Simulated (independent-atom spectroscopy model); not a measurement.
Simulated characterisation of GdClO

Density 6.637 g/cm³ (from a DFT-relaxed cell); formula mass 209 g/mol; mass fractions Gd 75.3 %, Cl 17.0 %, O 7.7 %.

**Electron-excited X-ray lines.** Simulated for a thin foil from relativistic binary-encounter-Bethe cross sections with tabulated yields, Coster-Kronig feeding and branching; no absorption or detector response. Only a fixed set of main lines is modelled (Kα, Kβ; from Sc Lℓ, Lη, Lα, Lβ1-4,6,15, Lγ1-3; from Gd Mα and Mβ, which are rough), and Siegbahn partners within 80 eV are merged at their weighted mean. Lines under 0.5 % are left out.

Conditions: 120 keV beam, spectrum up to 20 keV.

| energy (keV) | assignment | relative intensity |
| --- | --- | --- |
| 0.525 | O Kα1,2 | 55.7 |
| 1.185 | Gd Mα1,2 | 58.5 |
| 1.217 | Gd Mβ | 23.3 |
| 2.622 | Cl Kα1,2 | 100.0 |
| 2.816 | Cl Kβ1,3 | 8.1 |
| 5.362 | Gd Lℓ | 3.9 |
| 6.050 | Gd Lη | 1.1 |
| 6.054 | Gd Lα1,2 | 93.6 |
| 6.687 | Gd Lβ4 | 8.0 |
| 6.713 | Gd Lβ1 | 41.7 |
| 6.832 | Gd Lβ3 | 11.4 |
| 6.867 | Gd Lβ6 | 0.90 |
| 7.102 | Gd Lβ2,15 | 15.9 |
| 7.790 | Gd Lγ1 | 7.3 |
| 8.098 | Gd Lγ2,3 | 4.7 |

**Photon attenuation.** Calculated by the mixture rule from the Elam, Ravel and Sieber tables (narrow beam).

| hν (keV) | μ/ρ (cm²/g) | half-value layer (mm) | photo (%) | coherent (%) | incoherent (%) |
| --- | --- | --- | --- | --- | --- |
| 10 | 213.1 | 0.00490 | 98.7 | 1.3 | 0.0 |
| 15 | 73.51 | 0.0142 | 97.4 | 2.5 | 0.1 |
| 17.48 | 48.93 | 0.0213 | 96.7 | 3.1 | 0.2 |
| 20 | 34.24 | 0.0305 | 96.0 | 3.8 | 0.3 |
| 27.6 | 14.49 | 0.0721 | 93.4 | 5.9 | 0.7 |
| 28.6 | 13.19 | 0.0792 | 93.1 | 6.1 | 0.8 |
| 157 | 0.7753 | 1.35 | 80.0 | 6.4 | 13.6 |
| 200 | 0.4481 | 2.33 | 70.6 | 7.2 | 22.2 |
| 356 | 0.1604 | 6.51 | 41.3 | 6.8 | 51.9 |

**Electron mean free paths.** Computed with TPP-2M (inelastic) and free-atom Dirac partial waves (elastic, transport); the effective attenuation length for overlayers is L = λ(1 − 0.738 ω) with albedo ω = λ/(λ + λ_tr). The TPP-2M gap parameter is set to 0, which shortens the paths if the solid is an insulator. Both formulas are extrapolated above 2 keV.

TPP-2M valence count per formula unit: 22; free-electron plasmon energy 24.1 eV.

| energy (eV) | inelastic λ (nm) | elastic (nm) | transport (nm) | albedo | attenuation length (nm) |
| --- | --- | --- | --- | --- | --- |
| 100 | 0.482 | 0.265 | 0.930 | 0.341 | 0.361 |
| 300 | 0.784 | 0.508 | 1.92 | 0.290 | 0.616 |
| 500 | 1.09 | 0.666 | 2.85 | 0.277 | 0.868 |
| 700 | 1.38 | 0.797 | 3.91 | 0.261 | 1.12 |
| 1000 | 1.80 | 0.971 | 5.72 | 0.239 | 1.48 |
| 2000 | 3.07 | 1.46 | 13.3 | 0.188 | 2.65 |
| 7060 | 8.62 | 3.25 | 77.5 | 0.100 | 7.99 |
